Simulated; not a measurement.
CaF$_{2}$:
```yaml
crystal:
  lattice:
    - [3.57662, 0.00000, 0.00000]
    - [-1.78831, 3.09745, 0.00000]
    - [0.00000, 0.00000, 30.00000]
  atoms:
    - { symbol: F, position: [0.66667, 0.33333, 0.46858] }
    - { symbol: Ca, position: [0.00000, 0.00000, 0.50000] }
    - { symbol: F, position: [0.33333, 0.66667, 0.53142] }
```
Free-standing layer in the xy plane with vacuum along z and no interaction between images.

In-plane strain on the r²SCAN+D4-relaxed layer, atoms relaxed; the unnamed program at the r²SCAN+D4 level (PAW). Band edges on the k-mesh, from the upper vacuum level. Strained cells keep their symmetry and size, so buckling under compression is not allowed; words on stability below refer to the unstrained layer.

```
strain x / y (%)  ΔE (meV/atom)  tension xx (N/m)  tension yy (N/m)  thickness (Å)  VBM (eV)  CBM (eV)
----------------  -------------  ----------------  ----------------  -------------  --------  --------
-4 / -4                    25.4             -2.94             -2.94           2.04     -9.77     -1.16
-2 / -2                     6.1             -1.39             -1.39           1.96     -9.52     -1.17
-1 / 0                      0.6             -0.53             -0.12           1.90     -9.33     -1.18
0 / 0                       0.0              0.01              0.01           1.89     -9.27     -1.18
1 / 0                       0.6              0.53              0.12           1.87     -9.21     -1.19
2 / 2                       5.9              1.23              1.23           1.81     -9.04     -1.20
4 / 4                      22.9              2.31              2.31           1.74     -8.80     -1.21
```

Space group P-3m1 (1T MX2-type). The layer was typed in or built on a layer type; whether it exists free-standing was not checked. The cell was relaxed with r²SCAN+D4 under the symmetry of its start; whether a distortion lowers the energy is not shown.

Potentials: the later of the program's two PAW sets.

Edges and masses are those of Kohn–Sham bands, whose gap is no quasiparticle gap.
